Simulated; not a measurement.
A starting guess for SnO:

```yaml
crystal:
  lattice:
    - [3.13536, 0.00000, 0.00000]
    - [-1.56768, 2.71530, 0.00000]
    - [0.00000, 0.00000, 3.05995]
  atoms:
    - { symbol: Sn, position: [0.00000, 0.00000, 0.00000] }
    - { symbol: O, position: [0.66667, 0.33333, 0.50000] }
```

Q: What pressure does r²SCAN in a plane-wave PAW code find here?

A: 27.8 GPa.

Q: Cell and atoms are relaxed under the start's symmetry. What changes?

A: The volume grows by 19.6 % and the energy changes by -202 meV/atom; space group P-6m2. Structure at the end of this first relaxation, on a coarse k-mesh:
```yaml
crystal:
  lattice:
    - [3.30124, 0.00000, 0.00000]
    - [-1.65062, 2.85896, 0.00000]
    - [0.00000, 0.00000, 3.30110]
  atoms:
    - { symbol: Sn, position: [0.00000, 0.00000, 0.00000] }
    - { symbol: O, position: [0.66667, 0.33333, 0.50000] }
```

A made-up cell: these elements were put on the sites of a structure type; neither database checked (COD, Materials Project) lists it. It is not the phase usual at ambient conditions (space group No. 129). Symmetry was held in the r²SCAN relaxation; whether a distortion lowers the energy is not shown. Spin–orbit coupling is left out wherever it is not named.

Potentials: the later of the program's two PAW sets.
